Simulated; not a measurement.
Crystals of one structure type (wurtzite) and one family of elements, relaxed and computed with plane-wave PAW r²SCAN.

```csv
crystal,V (Å³/atom),gap (eV)
BN,5.90,5.75
GaN,11.37,2.35
BAs,13.67,1.33
GaAs,22.74,0.97
InP,25.76,?
InAs,28.49,0.14
GaSb,28.81,0.41
```

Fit a straight line to E_g against V and predict the withheld value.

Least squares on the 6 shown rows: E_g = -0.188 × V + (5.302), with a scatter of 0.95. For InP this gives 0.46. The run itself gave 1.10, within the scatter.

Not the usual ambient phase: BN, wurtzite; BAs, wurtzite; GaAs, wurtzite; InP, wurtzite; InAs, wurtzite; GaSb, wurtzite. All cells were relaxed under the symmetry of their starts (and spin orders); stability against distortions was not tested throughout. Spin–orbit coupling is left out wherever it is not named.

Potentials: the later of the program's two PAW sets.
